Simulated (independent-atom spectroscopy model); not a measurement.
**Microprobe k-ratios of ZrSnTe**

Material: ZrSnTe, density 7.6 g/cm³ (from a DFT-relaxed cell). k-ratios are calculated against notional pure-element standards by Monte Carlo with 8000 tracks; absorption is included, secondary fluorescence is not, and H to Be give no line.

Beam 15 keV at normal incidence, take-off angle 40°.

```
 line  mass share (%)  k-ratio  k / mass fraction  escaping fraction  mean depth (nm)
Zr Lα            27.0    0.242               0.90               0.70              230
Sn Lα            35.2    0.330               0.94               0.85              210
Te Lα            37.8    0.348               0.92               0.88              210
```

Run: 0.47 s of CPU time on 1 thread of Intel(R) Xeon(R) Processor @ 2.60GHz (shared host), peak memory 0.87 GiB. The time includes the standards where they had not yet been cached.
